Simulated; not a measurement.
A scan (energy against volume; even scaling of the relaxed cell, symmetry kept) gave these values. All values below come from PBE-D3(BJ) (plane waves to 420 eV, PAW, scalar-relativistic).

| Item | Value |
|---|---|
| Bulk modulus at fixed cell shape B₀ (third-order Birch-Murnaghan fit) | 40.4 GPa |
| Pressure derivative B₀′ (fit) | 4.9 |
| Equilibrium volume of the fit | 34.58 Å³/atom |

**Question.** Of these crystals, all scanned alike, which one is it?
A. Bi (A7 type, space group R-3m)
B. hypothetical Ta₂N (anti-CdI2 type)
C. PtSe₂ (CdI2 type)

**Answer.** A, Bi (A7 type, space group R-3m). The others have, for the bulk modulus at fixed cell shape: PtSe2 81.8 GPa, Ta2N 287 GPa

All were relaxed with their symmetry unable to fall. PtSe2 is run without spin polarisation. Spin-orbit coupling is left out. Ta2N is run without spin polarisation. Ta2N was placed on the CdI2 prototype; in this space group it isn't among the measured cells at hand, so it is a hypothetical phase, unless it forms under other conditions. With the shape held, the modulus is that of even scaling; a crystal free to change shape is softer.

(Under strain, the slope of the energy per volume gives the stress and its curvature an elastic modulus.)
